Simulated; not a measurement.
Formation energies at 0 K from plane-wave PAW PBE, against the elements in the same set-up, with no fitted corrections:

| phase | ΔH_f (eV/atom) |
|---|---|
| ZrRh3, Cu3Au type | -0.696 |
| ZrRh, CsCl type | -0.758 |
| Zr2Rh, I4/mcm (Rh on 4a, Zr on 8h) | -0.563 |

Task: Is Zr2Rh, I4/mcm (Rh on 4a, Zr on 8h) stable against these phases and the elements?

Result: The lowest competing mixture is 0.67 ZrRh + 0.33 Zr (fractions of atoms) at -0.505 eV/atom, so it lies 58 meV/atom below it and is stable within this set. The full set behind this holds at least three quarters of the ordered compounds of these elements in the selection from the Crystallography Open Database that was checked; others could change the result.

Standing as an ambient phase not checked: Zr2Rh, I4/mcm (Rh on 4a, Zr on 8h); ZrRh3, Cu3Au type; ZrRh, CsCl type. All cells were relaxed under the symmetry of their starts (and spin orders); stability against distortions was not tested throughout. Rows with no word on spin ran without spin polarisation. Scalar-relativistic: spin–orbit coupling is off unless named, which matters more the heavier the elements.

Potentials: the later of the program's two PAW sets.

Formation energies count from the lowest solids of the elements computed at the same level, not from gases.
